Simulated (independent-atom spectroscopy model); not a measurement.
Model calculation of the angle-resolved photoelectron peak ratio of a uniform film on a substrate, with effective attenuation lengths from TPP-2M inelastic mean free paths (nominal band gaps) corrected for elastic scattering by the single-scattering albedo, Dirac-Hartree-Slater cross sections, magic-angle geometry in the dipole approximation. Angles are from the surface normal. Film Ni (8.29 g/cm³) on Si (2.33 g/cm³), photon energy 1486.7 eV, peaks Ni 2p3/2 (film) and Si 2s (substrate).

Attenuation lengths: 0.851 nm for the film peak in the film, 1.61 nm for the substrate peak in the film and 2.75 nm in the substrate.

**Question.** The model is R = R∞·[1 − exp(−d/(L_f cos θ))]/exp(−d/(L_s cos θ)), with L_f and L_s the lengths of the film and substrate peaks in the film, and R∞ = 7.811 the ratio of the two bulk signals. How thick is the film?

```csv
emission angle (°),film/substrate ratio
0,43.0
10,44.3
20,48.4
30,57.2
40,75.0
45,91.1
50,117
55,163
```

**Answer.** d = 2.8 nm. At normal emission 1 − exp(−d/L_f) = 0.963 and exp(−d/L_s) = 0.175, which gives R ≈ 43.0.
